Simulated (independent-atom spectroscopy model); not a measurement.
X-ray reflectivity of GaP / C / MgF₂ / SrTiO₃

Simulated: specular X-ray reflectivity by Parratt recursion with Névot-Croce roughness and Henke factors; no beam divergence or background; θ is the grazing angle of incidence, not 2θ. Photon energy 8047.8 eV; layers from the top.

| layer | density (g/cm³) | thickness (nm) | roughness of its top (nm) |
| --- | --- | --- | --- |
| GaP | 3.92 | 49.2 | 0.76 |
| C | 2.03 | 5.57 | 0.9 |
| MgF₂ | 3 | 13.5 | 0.42 |
| SrTiO₃ | 5.12 | substrate | 0.57 |

```
θ (°)  log₁₀ R
 0.06    -0.01
 0.07    -0.01
 0.08    -0.01
 0.09    -0.01
  0.1    -0.01
 0.11    -0.01
 0.12    -0.01
 0.13    -0.01
 0.14    -0.01
 0.15    -0.02
 0.16    -0.02
 0.17    -0.02
 0.18    -0.02
 0.19    -0.02
  0.2    -0.03
 0.21    -0.03
 0.22    -0.03
 0.23    -0.04
 0.24    -0.05
 0.25    -0.06
 0.26    -0.10
 0.27    -0.12
 0.28    -0.34
 0.29    -0.74
  0.3    -0.27
 0.31    -0.91
 0.32    -0.95
 0.33    -0.90
 0.34    -1.63
 0.35    -1.36
 0.36    -0.96
 0.37    -1.01
 0.38    -1.50
 0.39    -3.31
  0.4    -1.47
 0.41    -1.14
 0.42    -1.15
 0.43    -1.43
 0.44    -2.23
 0.45    -2.70
 0.46    -1.78
 0.47    -1.58
 0.48    -1.65
 0.49    -1.96
  0.5    -2.48
 0.51    -2.62
 0.52    -2.38
 0.53    -2.36
 0.54    -2.52
 0.55    -2.52
```

The reflectivity stays below one half from 0.31° on. Away from its ends the grid shows 6 minima deeper than 0.02 in log₁₀ R, and log₁₀ R is -2.5 at 0.55°.
